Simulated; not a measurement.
BeSnN$_{2}$:
```yaml
crystal:
  lattice:
    - [1.51996, 0.87755, 4.78799]
    - [-1.51996, 0.87755, 4.78799]
    - [0.00000, -1.75510, 4.78799]
  atoms:
    - { symbol: Be, position: [0.00000, 0.00000, 0.00000] }
    - { symbol: Sn, position: [0.50000, 0.50000, 0.50000] }
    - { symbol: N, position: [0.74247, 0.74247, 0.74247] }
    - { symbol: N, position: [0.25753, 0.25753, 0.25753] }
```

Relaxed with PBE+D3(BJ). Special points in fractions of this cell's reciprocal vectors: Γ (0.000, 0.000, 0.000); T (0.500, 0.500, 0.500); H2 (0.811, 0.189, 0.500); H0 (0.500, -0.189, 0.189); L (0.500, 0.000, 0.000); S0 (0.345, -0.345, 0.000); S2 (0.655, 0.000, 0.345); F (0.500, 0.000, 0.500).

Task: List the band energies nearest the valence-band maximum at these points for plane-wave PAW PBE+D3(BJ).

Result: In eV from the valence-band maximum; about four levels below and three above (degenerate sets whole), none deeper than 8.9 eV; points with the same levels are listed once.

```
k                           below                above
--  -----------------------------  -------------------
Γ   -0.79 -0.79 -0.56 -0.56 -0.28  2.18 3.60 7.60 7.60
T         -1.02 -1.02 -0.42 -0.42       3.90 4.68 8.51
H2        -4.84 -4.42 -1.86 -1.81       3.63 5.57 7.02
L         -3.72 -3.15 -2.34 -1.93       3.13 5.40 7.14
S0        -5.64 -4.11 -2.21 -1.65       3.71 6.12 6.62
F         -3.39 -2.90 -0.36 -0.15       1.62 3.73 7.33
```

Space group R-3m. The start of the workflow was typed in or built on a structure type; neither database checked (COD, Materials Project) lists it. Whether it is the stable phase at ambient conditions was not checked. The cell was relaxed with PBE+D3(BJ) under the symmetry of its start; whether a distortion lowers the energy is not shown. Scalar-relativistic: spin–orbit coupling is off unless named, which matters more the heavier the elements.

Potentials: the earlier of the program's two PAW sets.
